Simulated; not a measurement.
A starting guess for BeS:

```yaml
crystal:
  lattice:
    - [3.12465, 0.00000, 0.00000]
    - [0.00000, 3.12465, 0.00000]
    - [0.00000, 0.00000, 5.50191]
  atoms:
    - { symbol: Be, position: [0.00000, 0.50000, 0.00000] }
    - { symbol: Be, position: [0.50000, 0.00000, 0.50000] }
    - { symbol: S, position: [0.00000, 0.00000, 0.25000] }
    - { symbol: S, position: [0.00000, 0.00000, 0.75000] }
```

Q: What pressure does PBE in a plane-wave PAW code find here?

A: 17.2 GPa.

Q: Cell and atoms are relaxed under the start's symmetry. What changes?

A: The volume grows by 19.2 % and the energy changes by -130 meV/atom; space group P4_2/mmc. Structure at the end of this first relaxation, on a coarse k-mesh:
```yaml
crystal:
  lattice:
    - [3.29338, 0.00000, 0.00000]
    - [0.00000, 3.29338, 0.00000]
    - [0.00000, 0.00000, 5.90103]
  atoms:
    - { symbol: Be, position: [0.00000, 0.50000, 0.00000] }
    - { symbol: Be, position: [0.50000, 0.00000, 0.50000] }
    - { symbol: S, position: [0.00000, 0.00000, 0.25000] }
    - { symbol: S, position: [0.00000, 0.00000, 0.75000] }
```

The cell is a constructed one: a structure type filled with these elements; neither database checked (COD, Materials Project) lists it. COD files the formula under space group No. 216, so this cell is another polymorph or a model. Whether it is the stable phase at ambient conditions was not checked. The PBE relaxation kept the symmetry of its start; whether a distortion lowers the energy is not shown.

Potentials: the later of the program's two PAW sets.
